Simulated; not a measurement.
# Calculated with an electronic-structure code: LuIO, vacancy hop by nudged elastic band

Input:

```yaml
crystal:
  lattice:
    - [7.711768, 0.0, 0.0]
    - [0.0, 7.711768, 0.0]
    - [0.0, 0.0, 9.182771]
  atoms:
    - { symbol: Lu, position: [0.37254861, 0.37814479, 0.3884408] }
    - { symbol: Lu, position: [0.12575136, 0.12228937, 0.6166248] }
    - { symbol: I, position: [0.12307637, 0.12215324, 0.17739968] }
    - { symbol: I, position: [0.37649095, 0.3776237, 0.81978555] }
    - { symbol: O, position: [0.37304899, 0.12092519, 0.49860522] }
    - { symbol: O, position: [0.1224283, 0.37128979, 0.49641959] }
    - { symbol: Lu, position: [0.37283756, 0.87892975, 0.38360614] }
    - { symbol: Lu, position: [0.12333253, 0.62595887, 0.62112965] }
    - { symbol: I, position: [0.12536593, 0.62441218, 0.17945841] }
    - { symbol: I, position: [0.37162445, 0.87752845, 0.82137055] }
    - { symbol: O, position: [0.37946791, 0.62704943, 0.50270152] }
    - { symbol: O, position: [0.12608924, 0.8758989, 0.50007309] }
    - { symbol: Lu, position: [0.87086899, 0.37646205, 0.38189463] }
    - { symbol: Lu, position: [0.62855084, 0.12571287, 0.6154011] }
    - { symbol: I, position: [0.62694901, 0.12490696, 0.17528489] }
    - { symbol: I, position: [0.87752381, 0.3727934, 0.81978946] }
    - { symbol: O, position: [0.6283906, 0.37654478, 0.49863525] }
    - { symbol: Lu, position: [0.87379281, 0.87875273, 0.3839428] }
    - { symbol: Lu, position: [0.62256992, 0.62685831, 0.61632017] }
    - { symbol: I, position: [0.6231994, 0.62554674, 0.1803083] }
    - { symbol: I, position: [0.87932172, 0.87275968, 0.8194315] }
    - { symbol: O, position: [0.8748719, 0.6230578, 0.50031055] }
    - { symbol: O, position: [0.62515327, 0.87360698, 0.50016673] }
kpoints:
  mp_grid: { grid: [2, 2, 2] }
magnetization:
  spin_polarized: false
scf:
  occupations: { method: gaussian, width: 0.1 }
hamiltonian:
  pseudopotentials: { kind: paw }
  xc: pbe
basis:
  ecutwfc: 420
neb:
  images: 3
  relax_end_points: true
  climbing: true
  f_tol: 0.05
  max_iterations: 40
  order_check: false
  final_atoms:
    - { symbol: Lu, position: [0.37254861, 0.37814479, 0.3884408] }
    - { symbol: Lu, position: [0.12575136, 0.12228937, 0.6166248] }
    - { symbol: I, position: [0.12307637, 0.12215324, 0.17739968] }
    - { symbol: I, position: [0.37649095, 0.3776237, 0.81978555] }
    - { symbol: O, position: [0.37304899, 0.12092519, 0.49860522] }
    - { symbol: O, position: [0.1224283, 0.37128979, 0.49641959] }
    - { symbol: Lu, position: [0.37283756, 0.87892975, 0.38360614] }
    - { symbol: Lu, position: [0.12333253, 0.62595887, 0.62112965] }
    - { symbol: I, position: [0.12536593, 0.62441218, 0.17945841] }
    - { symbol: I, position: [0.37162445, 0.87752845, 0.82137055] }
    - { symbol: O, position: [0.37946791, 0.62704943, 0.50270152] }
    - { symbol: O, position: [0.12608924, 0.8758989, 0.50007309] }
    - { symbol: Lu, position: [0.87086899, 0.37646205, 0.38189463] }
    - { symbol: Lu, position: [0.62855084, 0.12571287, 0.6154011] }
    - { symbol: I, position: [0.62694901, 0.12490696, 0.17528489] }
    - { symbol: I, position: [0.87752381, 0.3727934, 0.81978946] }
    - { symbol: O, position: [0.87678055, 0.12283341, 0.49862716] }
    - { symbol: Lu, position: [0.87379281, 0.87875273, 0.3839428] }
    - { symbol: Lu, position: [0.62256992, 0.62685831, 0.61632017] }
    - { symbol: I, position: [0.6231994, 0.62554674, 0.1803083] }
    - { symbol: I, position: [0.87932172, 0.87275968, 0.8194315] }
    - { symbol: O, position: [0.8748719, 0.6230578, 0.50031055] }
    - { symbol: O, position: [0.62515327, 0.87360698, 0.50016673] }
```

Launch command:

```bash
dft run input.yaml --threads 4 --pin off --max-ram 8192MiB --backend cpu --events-out ev --progress --plain --runs-dir out
```

Origin of the cell: a database entry, scaled a little.

The cell is 2×2×1 cells of LuIO with one O taken out; atom 17 (O) hops into the empty site, 2.74 Å away before the end points are relaxed. All atoms were shaken by about 0.02 Å first.

Output (shortened):

```
Warning: neb: disabling space-group detection — the band's intermediate images generally break the endpoint symmetry, so no spatial operation reduces the k-mesh or symmetrises the density, ex […]
Pseudopotentials: kind: paw
Pseudopotential: Lu, paw, valence charge 25, recommended cutoff 420 eV (normal), Lu.paw
Pseudopotential: I, paw, valence charge 17, recommended cutoff 420 eV (normal), I.paw
Pseudopotential: O, paw, valence charge 6, recommended cutoff 420 eV (normal), O.paw
Functional definition: PBE
  exchange = pbe_x(kappa = kappa, mu = beta*pi^2/3)
  correlation = pbe_c(beta = beta)
parallel-image band execution: 3 concurrent image workers
NEB image 0
Crystal: 23 atoms, lattice volume = 546.112 Å³
Basis set: ecut = 420 eV, 10619 PW (Γ), exchange–correlation on 108×108×128 points (8 copies of the dense FFT grid, shifted against one another)
[… 9 lines left out …]
Initial density: superposition of atomic densities (neutral atoms: chi_scale 0, normalization atom), corrected by the library's trained network
Functional: x = pbe(κ = 0.804, μ = 0.219515), c = pbe(β = 0.066725)
SCF iter   1: F=—  HF=-181973.506512 eV  Δρ=3.29e-3  dr2=5.76e-2  defer=3
SCF iter   2: F=—  HF=-181973.465107 eV  Δρ=1.72e-3  dr2=1.67e-2  defer=37
SCF iter   3: F=—  HF=-181973.463270 eV  Δρ=7.97e-4  dr2=3.40e-3  defer=37
[… 5 lines left out …]
SCF iter   9: F=—  HF=-181973.461979 eV  Δρ=1.06e-5  dr2=5.66e-7  defer=95
SCF iter  10: F=—  HF=-181973.461979 eV  Δρ=3.93e-6  dr2=1.04e-7  defer=95
SCF iter  11: F=-181973.461979 eV  HF=-181973.461979 eV  Δρ=1.72e-6  dr2=1.88e-8
NEB iter   1: max|band force component| = 6.483e0 eV/Å  barrier→ = 5.0655 eV  barrier← = 5.0655 eV  Δτ_max = 0.1932 Å  (63 SCF iters)
NEB iter   2: max|band force component| = 1.052e0 eV/Å  barrier→ = 3.3027 eV  barrier← = 3.3027 eV  Δτ_max = 0.0818 Å  (38 SCF iters)
NEB iter   3: max|band force component| = 5.038e-1 eV/Å  barrier→ = 3.0062 eV  barrier← = 3.0062 eV  Δτ_max = 0.0771 Å  (36 SCF iters)
NEB iter   4: max|band force component| = 2.845e-1 eV/Å  barrier→ = 2.9216 eV  barrier← = 2.9216 eV  CI = image 2  Δτ_max = 0.0421 Å  (32 SCF iters)
NEB iter   5: max|band force component| = 9.782e-2 eV/Å  barrier→ = 2.9029 eV  barrier← = 2.9029 eV  CI = image 2  Δτ_max = 0.0574 Å  (29 SCF iters)
NEB iter   6: max|band force component| = 9.673e-2 eV/Å  barrier→ = 2.8931 eV  barrier← = 2.8932 eV  CI = image 2  Δτ_max = 0.0143 Å  (31 SCF iters)
NEB iter   7: max|band force component| = 5.288e-2 eV/Å  barrier→ = 2.8918 eV  barrier← = 2.8918 eV  CI = image 2  Δτ_max = 0.0096 Å  (26 SCF iters)
NEB iter   8: max|band force component| = 9.842e-3 eV/Å  barrier→ = 2.8913 eV  barrier← = 2.8914 eV  CI = image 2  Δτ_max = 0.0000 Å  (24 SCF iters)
--- NEB band (5 images, 8 band iterations, 279 SCF iterations, 61 more in tests of the images' electronic states and relaxations of end points) ---
  forward barrier  = 2.891334 eV
  backward barrier = 2.891360 eV
  lagrangian_above_aufbau_ev (what the smearing adds, to first order; not taken off the barriers): saddle image -0.001392 eV, end points -0.000000 and -0.000000 eV
  climbing image's point = of an order that was not read
  energies are F+E_penalty+E_count in eV, relative to image 0
  image     s (Å)  Δ vs image 0  max|band force component| (eV/Å)
      0    0.0000      0.000000                                 —
      1    0.8034      0.968751                          9.842e-3
  *   2    1.6068      2.891334                          8.033e-3
      3    2.4111      0.965672                          9.836e-3
      4    3.2156     -0.000027                                 —
```

The converged band:

| image | path over all atoms (Å) | ΔF (eV) | O x | y | z (Å) |
| --- | --- | --- | --- | --- | --- |
| 0 | 0.00 | 0.000 | 4.84 | 2.87 | 4.59 |
| 1 | 0.80 | 0.969 | 5.22 | 2.49 | 4.59 |
| 2 | 1.61 | 2.891 | 5.78 | 1.93 | 4.59 |
| 3 | 2.41 | 0.966 | 6.34 | 1.37 | 4.59 |
| 4 | 3.22 | 0.000 | 6.72 | 0.99 | 4.59 |

Highest image (2), forces in eV/Å:

```xyz
23
Lattice="7.712 0.000 0.000 0.000 7.712 0.000 0.000 0.000 9.183" Properties=species:S:1:pos:R:3:forces:R:3 pbc="T T T" image=2
Lu    2.919    2.866    3.515   -0.003   -0.001   -0.008
Lu    0.935    0.992    5.666    0.003    0.001    0.007
I     0.813    1.022    1.621    0.001    0.001   -0.002
I     3.041    2.836    7.560   -0.001   -0.001    0.002
O     2.886    0.973    4.618    0.000   -0.008   -0.001
O     0.969    2.885    4.562    0.000    0.008    0.001
Lu    2.893    6.751    3.542    0.004    0.004   -0.006
Lu    0.961    4.818    5.638   -0.004   -0.004    0.006
I     1.104    4.955    1.608    0.002    0.002   -0.002
I     2.750    6.614    7.573   -0.002   -0.002    0.002
O     2.919    4.793    4.590   -0.002    0.002    0.000
O     0.935    6.777    4.590    0.003   -0.003    0.000
Lu    6.871    3.018    3.311   -0.005   -0.005   -0.004
Lu    4.695    0.840    5.869    0.005    0.005    0.004
I     4.643    0.794    1.573   -0.002   -0.001    0.001
I     6.923    3.063    7.607    0.002    0.001   -0.001
O     5.783    1.929    4.590    0.000    0.000    0.000
Lu    6.720    6.777    3.515   -0.001   -0.003   -0.007
Lu    4.846    4.793    5.665    0.001    0.003    0.008
I     4.881    4.677    1.620    0.001    0.001   -0.002
I     6.685    6.892    7.560   -0.001   -0.001    0.002
O     6.740    4.826    4.563    0.008   -0.001    0.001
O     4.826    6.743    4.618   -0.008    0.001   -0.001
```

Barrier of this path: 2.89 eV forwards, 2.89 eV backwards, after 8 band iterations.

Caveats: no spin-orbit coupling, though heavy elements are present; the k mesh is coarse if the cell is a metal; a small cell with a neutral vacancy and no spin, whose shape can make like sites unlike; the cell is held at a rescaled volume, and strain moves barriers; the hop was drawn among near neighbours and need not be the easiest path; few images and a loose tolerance, and neither the top nor the ends were tested for their order.

The run took 18 min on 4 threads of Arm Neoverse V2 (shared host), peak memory 4.3 GiB, from the program's own first density.
